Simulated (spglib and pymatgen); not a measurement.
Space group P3m1 (No. 156); a = b = 3.8085 Å, c = 31.1364 Å, α = β = 90.00°, γ = 120.00°

```
atom  site  symmetry       x       y       z
----  ----  --------  ------  ------  ------
Zn      1a       3m.  0.0000  0.0000  0.6000
Zn      1c       3m.  0.6667  0.3333  0.2001
Zn      1c       3m.  0.6667  0.3333  0.8000
Zn      1b       3m.  0.3333  0.6667  0.6999
Zn      1a       3m.  0.0000  0.0000  0.3000
Zn      1a       3m.  0.0000  0.0000  0.0000
Zn      1b       3m.  0.3333  0.6667  0.9001
Zn      1c       3m.  0.6667  0.3333  0.5000
Zn      1b       3m.  0.3333  0.6667  0.1001
Zn      1b       3m.  0.3333  0.6667  0.4000
S       1a       3m.  0.0000  0.0000  0.0751
S       1a       3m.  0.0000  0.0000  0.6749
S       1b       3m.  0.3333  0.6667  0.9749
S       1b       3m.  0.3333  0.6667  0.4750
S       1c       3m.  0.6667  0.3333  0.5750
S       1b       3m.  0.3333  0.6667  0.7749
S       1c       3m.  0.6667  0.3333  0.2750
S       1b       3m.  0.3333  0.6667  0.1750
S       1a       3m.  0.0000  0.0000  0.3750
S       1c       3m.  0.6667  0.3333  0.8750
```

### Question
What layers does a cut along (012) meet, and what is the surface unit cell?

### Answer
Surface mesh 3.808 Å × 31.827 Å, angle 90.0°, area 121.21 Å². The stacking repeats (up to a lateral shift) every 3.227 Å. Layers (atoms within 0.1 Å grouped), per mesh:

| layer | height (Å) | atoms | gap to next (Å) |
|---|---|---|---|
| 1 | 0.02 | Zn2 S | 0.45 |
| 2 | 0.47 | Zn S2 | 0.42 |
| 3 | 0.89 | Zn S | 0.43 |
| 4 | 1.32 | Zn S | 0.19 |
| 5 | 1.51 | Zn | 0.24 |
| 6 | 1.75 | Zn S | 0.21 |
| 7 | 1.96 | Zn S | 0.24 |
| 8 | 2.21 | S | 0.19 |
| 9 | 2.39 | Zn S | 0.43 |
| 10 | 2.82 | Zn S | 0.42 |

The structure is the DFT-relaxed one (GGA, GGA+U or r2SCAN) of Materials Project entry mp-557308. (spglib and pymatgen; tolerance 0.01 Å.)
